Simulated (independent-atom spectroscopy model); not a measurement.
Photoelectron survey of Li₄H₆Ru

Material: Li₄H₆Ru, density 2.405 g/cm³ (from a DFT-relaxed cell). Simulated without chemical shifts from Dirac-Slater cross sections, dipole angular factors and TPP-2M paths; analyser transmission is flat. The TPP-2M gap parameter is set to 0, which shortens the paths if the solid is an insulator. At this photon energy non-dipole terms are ignored and TPP-2M is extrapolated. Listed are full shells bound by more than 14 eV, with kinetic energy above 150 eV and area above 1 % of the strongest (a doublet is listed only if both partners pass the cuts on binding and kinetic energy, and then whole if its stronger partner passes 1 %); Auger lines and the 2s levels of N, O and F are left out, and shallow levels are bands in real solids.

Conditions: photon energy 2984.3 eV, 54.7° between source and analyser.

Peaks as binding energy (eV) (assignment, relative intensity): 43.2 (Ru 4p3/2, 17.0), 46.3 (Ru 4p1/2, 9.2), 54.7 (Li 1s, 1.8), 75.0 (Ru 4s, 10.5), 280.0 (Ru 3d5/2, 53.4), 284.2 (Ru 3d3/2, 37.3), 461.5 (Ru 3p3/2, 100.0), 483.3 (Ru 3p1/2, 52.9), 586.1 (Ru 3s, 48.2).

Problem. How do the shares of the listed intensity compare with the atomic fractions?

Solution. Ru: 99.5 % of the intensity, 9.1 % of the atoms; Li: 0.5 % of the intensity, 36.4 % of the atoms. Subshell cross sections and mean free paths differ from peak to peak. No peak is listed for H (not excited, outside the range or under the cut).
